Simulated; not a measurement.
A starting guess for GeMo:

```yaml
crystal:
  lattice:
    - [4.01168, 0.00000, 0.00000]
    - [-2.00584, 3.47422, 0.00000]
    - [0.00000, 0.00000, 5.59130]
  atoms:
    - { symbol: Mo, position: [0.00000, 0.00000, 0.00000] }
    - { symbol: Mo, position: [0.00000, 0.00000, 0.50000] }
    - { symbol: Ge, position: [0.33333, 0.66667, 0.25000] }
    - { symbol: Ge, position: [0.66667, 0.33333, 0.75000] }
```

**Question.** What pressure does PBE (plane waves, PAW) find here?

**Answer.** -10.4 GPa.

**Question.** Cell and atoms are relaxed under the start's symmetry. What changes?

**Answer.** The volume shrinks by 17.7 % and the energy changes by -453 meV/atom; space group P6_3/mmc. Structure at the end of this first relaxation, on a coarse k-mesh:
```yaml
crystal:
  lattice:
    - [3.19102, 0.00000, 0.00000]
    - [-1.59551, 2.76351, 0.00000]
    - [0.00000, 0.00000, 7.27644]
  atoms:
    - { symbol: Mo, position: [0.00000, 0.00000, 0.00000] }
    - { symbol: Mo, position: [0.00000, 0.00000, 0.50000] }
    - { symbol: Ge, position: [0.33333, 0.66667, 0.25000] }
    - { symbol: Ge, position: [0.66667, 0.33333, 0.75000] }
```

A made-up cell: these elements were put on the sites of a structure type; neither database checked (COD, Materials Project) lists it. Its standing as an ambient phase is unchecked. Symmetry was held in the PBE relaxation; whether a distortion lowers the energy is not shown. The run is not spin-polarised.

Potentials: the later of the program's two PAW sets.
